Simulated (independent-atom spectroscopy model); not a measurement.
## X-ray reflectivity of Cu / CoSi₂ / Si

Simulated: specular X-ray reflectivity by Parratt recursion with Névot-Croce roughness and Henke factors; no beam divergence or background; θ is the grazing angle of incidence, not 2θ. Photon energy 6930.3 eV; layers from the top.

```
layer  density (g/cm³)  thickness (nm)  roughness of its top (nm)
   Cu                8            24.1                       0.26
CoSi₂             4.21            7.93                       0.32
   Si             2.33       substrate                       0.83
```

(θ (°), log₁₀ R): (0.090, -0.01), (0.130, -0.01), (0.170, -0.01), (0.210, -0.01), (0.250, -0.02), (0.290, -0.02), (0.330, -0.03), (0.370, -0.04), (0.410, -0.06), (0.450, -0.20), (0.490, -1.07), (0.530, -0.92), (0.570, -1.04), (0.610, -1.86), (0.650, -1.65), (0.690, -1.39), (0.730, -1.71), (0.770, -2.68), (0.810, -2.10), (0.850, -1.90), (0.890, -2.13), (0.930, -2.65), (0.970, -2.74), (1.010, -2.51), (1.050, -2.44), (1.090, -2.55), (1.130, -2.93), (1.170, -3.30), (1.210, -2.85), (1.250, -2.67), (1.290, -2.84), (1.330, -3.45), (1.370, -3.53), (1.410, -3.05), (1.450, -2.98), (1.490, -3.23), (1.530, -3.71), (1.570, -3.72), (1.610, -3.41), (1.650, -3.31), (1.690, -3.43), (1.730, -3.79), (1.770, -4.10), (1.810, -3.73), (1.850, -3.52), (1.890, -3.60), (1.930, -3.98), (1.970, -4.40), (2.010, -3.97), (2.050, -3.75)

The reflectivity stays below one half from 0.49° on. Away from its ends the grid shows 9 minima deeper than 0.02 in log₁₀ R, and log₁₀ R is -3.7 at 2.05°.
